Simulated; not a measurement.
## Sb3Au and its competing phases

Computed with DFT PBE, scalar-relativistic, plane waves, PAW. Settings: cutoff 420 eV, Γ-centred meshes spaced at most about 0.3 Å⁻¹, and about 0.25 Å⁻¹ or finer for metals (2π included), Gaussian smearing. No spin polarisation.

Energies over the elements count from the elements' standard structures at the same level, with no fitted energy shifts.

All energies are static (0 K, no zero-point motion). Spin–orbit coupling, which can matter for Au and Sb, is left out.

The competitors are the elements and 3 reference phases of this chemical system (from databases or known types: Sb2Au, Sb3Au, SbAu3), relaxed at the same level; other known phases may be missing.

The candidate was reached from: YMg3 type (Fm-3m).

```
CELL_PARAMETERS angstrom
0.00000 3.68333 3.68333
3.68333 0.00000 3.68333
3.68333 3.68333 0.00000
ATOMIC_POSITIONS crystal
Sb 0.25000 0.25000 0.25000
Sb 0.50000 0.50000 0.50000
Sb 0.75000 0.75000 0.75000
Au 0.00000 0.00000 0.00000
```

Question: Is it stable, and against what?

Answer: Not stable. Its formation energy is 0.235 eV/atom. The lowest competing mixture at this composition is this:

```json
{"phase": "Sb", "space group": "-", "source": "element", "share of atoms": "0.2500", "ΔE_f (eV/atom)": "-0.0015"}
{"phase": "Sb2Au", "space group": "Pa-3 (No. 205)", "source": "Materials Project", "share of atoms": "0.7500", "ΔE_f (eV/atom)": "-0.072"}
```

The lowest database cell of Sb (-0.0015) lies slightly below the reference, hence the non-zero entry.

The mixture lies at -0.054 eV/atom, and the candidate lies 0.29 eV/atom above it. The candidate matches no cell in the subsets of the Crystallography Open Database and the Materials Project at hand. The margin is far too high for a likely synthesis. 
